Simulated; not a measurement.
P2Ru:
Space group Pnnm (No. 58); a = 5.1403 Å, b = 5.9216 Å, c = 2.9000 Å, α = β = γ = 90.00°

| atom | site | symmetry | x | y | z |
|---|---|---|---|---|---|
| P | 4g | ..m | 0.1624 | 0.3725 | 0.0000 |
| Ru | 2a | ..2/m | 0.0000 | 0.0000 | 0.0000 |

Relaxed with PBE.

Problem. Which orbitals make up the states near the band edges in PBE in a plane-wave PAW code?

Solution. Top 1 eV of the valence band: Ru 4d 55 %, P 3p 39 %. Bottom 1 eV of the conduction band: Ru 4d 55 %, P 3p 38 %. Projections are on Löwdin-orthogonalised atomic valence shells; empty p or d shells of many metals are not among them.

Problem. Tabulate the density of states.

Solution. States/eV per cell of 6 atoms, in 0.25 eV bins, energy from the valence-band maximum.

| E (eV) | total | P 3p | Ru 4d | P 3s |
|---|---|---|---|---|
| -7.87 | 0.34 | 0.07 | 0.02 | 0.23 |
| -7.62 | 0.01 | 0.00 | 0.00 | 0.01 |
| -7.37 | 0.00 | 0.00 | 0.00 | 0.00 |
| -7.12 | 0.00 | 0.00 | 0.00 | 0.00 |
| -6.87 | 0.00 | 0.00 | 0.00 | 0.00 |
| -6.62 | 0.06 | 0.04 | 0.02 | 0.00 |
| -6.37 | 0.70 | 0.47 | 0.18 | 0.02 |
| -6.12 | 2.28 | 1.59 | 0.51 | 0.07 |
| -5.87 | 3.01 | 2.03 | 0.74 | 0.10 |
| -5.62 | 3.91 | 2.48 | 1.13 | 0.13 |
| -5.37 | 3.49 | 2.18 | 1.04 | 0.10 |
| -5.12 | 3.24 | 1.91 | 1.06 | 0.10 |
| -4.87 | 4.24 | 2.32 | 1.60 | 0.16 |
| -4.62 | 4.10 | 2.09 | 1.69 | 0.17 |
| -4.37 | 3.05 | 1.38 | 1.45 | 0.12 |
| -4.12 | 4.12 | 1.87 | 1.99 | 0.14 |
| -3.87 | 4.15 | 1.97 | 1.86 | 0.16 |
| -3.62 | 3.99 | 1.90 | 1.76 | 0.16 |
| -3.37 | 5.06 | 2.34 | 2.34 | 0.17 |
| -3.12 | 5.34 | 2.23 | 2.73 | 0.17 |
| -2.87 | 3.83 | 1.70 | 1.81 | 0.16 |
| -2.62 | 4.66 | 1.85 | 2.41 | 0.21 |
| -2.37 | 4.46 | 1.67 | 2.46 | 0.18 |
| -2.12 | 5.02 | 1.75 | 2.92 | 0.17 |
| -1.87 | 7.26 | 2.10 | 4.63 | 0.24 |
| -1.62 | 7.06 | 1.94 | 4.64 | 0.24 |
| -1.37 | 5.87 | 1.63 | 3.87 | 0.17 |
| -1.12 | 5.41 | 1.77 | 3.28 | 0.16 |
| -0.87 | 6.28 | 2.60 | 3.26 | 0.17 |
| -0.62 | 5.99 | 2.26 | 3.39 | 0.15 |
| -0.37 | 5.13 | 1.86 | 3.01 | 0.11 |
| -0.12 | 0.30 | 0.17 | 0.12 | 0.01 |
| 0.13 | 0.00 | 0.00 | 0.00 | 0.00 |
| 0.38 | 0.00 | 0.00 | 0.00 | 0.00 |
| 0.63 | 0.30 | 0.12 | 0.17 | 0.01 |
| 0.88 | 0.95 | 0.39 | 0.51 | 0.03 |
| 1.13 | 2.97 | 1.12 | 1.63 | 0.14 |
| 1.38 | 3.57 | 1.36 | 1.94 | 0.16 |
| 1.63 | 2.78 | 1.23 | 1.31 | 0.13 |
| 1.88 | 1.35 | 0.76 | 0.46 | 0.08 |
| 2.13 | 1.07 | 0.64 | 0.28 | 0.11 |
| 2.38 | 1.28 | 0.67 | 0.38 | 0.17 |
| 2.63 | 2.30 | 0.99 | 0.80 | 0.36 |
| 2.88 | 4.96 | 2.21 | 1.71 | 0.60 |
| 3.13 | 6.63 | 2.86 | 2.36 | 0.79 |
| 3.38 | 3.38 | 1.68 | 1.01 | 0.32 |
| 3.63 | 2.83 | 1.50 | 0.71 | 0.25 |
| 3.88 | 3.58 | 1.94 | 0.82 | 0.32 |
| 4.13 | 2.78 | 1.57 | 0.55 | 0.26 |
| 4.38 | 3.06 | 1.86 | 0.49 | 0.29 |
| 4.63 | 3.23 | 2.09 | 0.43 | 0.29 |
| 4.88 | 2.69 | 1.74 | 0.37 | 0.20 |
| 5.13 | 3.09 | 1.97 | 0.42 | 0.20 |
| 5.38 | 3.43 | 2.18 | 0.48 | 0.19 |

The workflow started from a Materials Project entry (that database holds measured and hypothetical structures alike); the Crystallography Open Database files this formula in space group No. 58, but the cells were not matched. Whether it is the stable phase at ambient conditions was not checked. Symmetry was held in the PBE relaxation; whether a distortion lowers the energy is not shown. No spin polarisation was allowed. Spin–orbit coupling is left out wherever it is not named.

Potentials: the later of the program's two PAW sets.
